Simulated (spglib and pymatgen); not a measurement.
## Li: a form to analyse

```cif
data_Li4
_chemical_formula_sum 'Li4'
_space_group_name_H-M_alt 'Fm-3m'
_space_group_IT_number 225
_space_group_name_Hall '-F 4 2 3'
_cell_length_a 4.33366
_cell_length_b 4.33366
_cell_length_c 4.33366
_cell_angle_alpha 90.000
_cell_angle_beta 90.000
_cell_angle_gamma 90.000
loop_
_atom_site_label
_atom_site_type_symbol
_atom_site_symmetry_multiplicity
_atom_site_Wyckoff_symbol
_atom_site_fract_x
_atom_site_fract_y
_atom_site_fract_z
_atom_site_occupancy
Li1 Li 4 a 0.00000 0.00000 0.00000 1
```

Task: Compute the powder pattern for neutron radiation (λ = 1.5401 Å).

Result: Simulated powder pattern, neutron, λ = 1.5401 Å (kinematic, ideal powder, no thermal factors, coherent scattering alone; the 30 strongest lines at most, above 1 %, up to 2θ = 90°):

```csv
2θ (°),d (Å),I/Imax (%),hkl
35.85,2.502,100,(111)
41.63,2.167,57,(200)
60.34,1.532,62,(220)
72.22,1.307,96,(311)
75.98,1.251,30,(222)
```

The structure is the DFT-relaxed one (GGA, GGA+U or r2SCAN) of Materials Project entry mp-51. Worked out with spglib and pymatgen to 0.01 Å.
